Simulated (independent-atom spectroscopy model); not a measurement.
## X-ray fluorescence of InBi₃

Material: InBi₃, density 9.678 g/cm³ (from a DFT-relaxed cell). Calculated with the Sherman equation for a thick sample under monochromatic light: primary fluorescence only, ideal detector. Only a fixed set of main lines is modelled (Kα, Kβ; from Sc Lℓ, Lη, Lα, Lβ1-4,6,15, Lγ1-3; from Gd Mα and Mβ, which are rough), and Siegbahn partners within 80 eV are merged at their weighted mean. Lines under 1 keV or 0.3 % are left out.

Conditions: 17.479 keV photons, incidence 30°, take-off 60° from the surface.

| energy (keV) | assignment | relative intensity | depth (μm) |
| --- | --- | --- | --- |
| 2.422 | Bi Mα1,2 | 4.7 | 0.82 |
| 2.525 | Bi Mβ | 2.9 | 0.88 |
| 9.419 | Bi Lℓ | 5.2 | 2.6 |
| 10.731 | Bi Lα2 | 11.3 | 2.9 |
| 10.839 | Bi Lα1 | 100.0 | 3.0 |
| 11.712 | Bi Lη | 1.8 | 3.2 |
| 12.480 | Bi Lβ6 | 1.7 | 3.3 |
| 12.691 | Bi Lβ4 | 5.8 | 3.4 |
| 12.976 | Bi Lβ2,15 | 24.9 | 3.4 |
| 13.024 | Bi Lβ1 | 73.1 | 3.4 |
| 13.211 | Bi Lβ3 | 6.4 | 3.5 |
| 15.248 | Bi Lγ1 | 13.5 | 3.1 |
| 15.582 | Bi Lγ2 | 1.4 | 3.1 |
| 15.709 | Bi Lγ3 | 1.6 | 3.1 |

The depth is the 1/e sampling depth of each line in this geometry.

No peak is listed for In: its lines are not excited, lie outside the range or fall under the cut.
